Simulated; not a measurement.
AlAs (wurtzite, P6_3mc) at seven volumes, PBE (plane waves, PAW), shape and atoms relaxed at each. One row is withheld.

| V (Å³/atom) | P (GPa) | gap on the k-mesh (eV) |
|---|---|---|
| 21.378 | 7.75 | 1.71 |
| 22.083 | 4.75 | 1.73 |
| 22.788 | 2.19 | 1.75 |
| 23.493 | 0.00 | 1.70 |
| 24.197 | -1.86 | 1.56 |
| 24.902 | -3.44 | 1.35 |
| 25.607 | ? | ? |

Fit the shown pressures and predict the withheld one.

P = (3/2)B₀(x^(7/2) − x^(5/2))[1 + (3/4)(B′ − 4)(x − 1)] with x = (V₀/V)^(2/3). Least squares on the six rows gives V₀ = 23.495 Å³/atom, B₀ = 67.1 GPa, B′ = 4.28. At V = 25.607, x = 0.9442 and P = -4.81 GPa. The run itself gave -4.79 GPa.

Do the same for the gap.

A parabola in y = ln(V/V₀) gives E_g = 1.68 + (-3.4)y + (-35)y² eV; at y = 0.0861 that is 1.12 eV. The run gave 1.14 eV.

The workflow started from a Materials Project entry (that database holds measured and hypothetical structures alike); the Crystallography Open Database copy checked does not list it. It is not the phase usual at ambient conditions (space group No. 216). Symmetry was held in the PBE relaxation; whether a distortion lowers the energy is not shown. Spin–orbit coupling is left out wherever it is not named.

Potentials: the later of the program's two PAW sets.
